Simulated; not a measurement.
A distorted cell of La$_{2}$SeO$_{2}$ (space group P-3m1):

```
CELL_PARAMETERS angstrom
      4.02365     0.00000     0.00000
     -2.01183     3.48459     0.00000
      0.00000     0.00000     7.04988
ATOMIC_POSITIONS crystal
  La 0.66667 0.33333 0.71383
  La 0.33333 0.66667 0.28617
  Se 0.00000 0.00000 0.00000
  O  0.66667 0.33333 0.37449
  O  0.33333 0.66667 0.62551
```

The numbers are results of r2SCAN (plane waves to 500 eV, PAW, scalar-relativistic), not measurements. k mesh 9×9×5 (Γ-centred), Fermi-Dirac smearing 0.05 eV. The energy includes the smearing's −TS. Stress and pressure are positive under compression. La2SeO2 is run without spin polarisation. La2SeO2 was relaxed with its symmetry unable to fall.

**Question.** What is the stress tensor (GPa)?

**Answer.** 
```
    5.6      0.0      0.0
    0.0      5.6      0.0
    0.0      0.0      5.7
```
The pressure, a third of the trace, is 5.6 GPa.

**Question.** It is the relaxed cell scaled evenly to V/V₀ = 0.950, atoms relaxed where free. What is its energy relative to the relaxed cell?

**Answer.** 17.4 meV/atom.

(A scan under strain: stresses follow from slopes of the energy per volume, elastic moduli from its curvatures.)
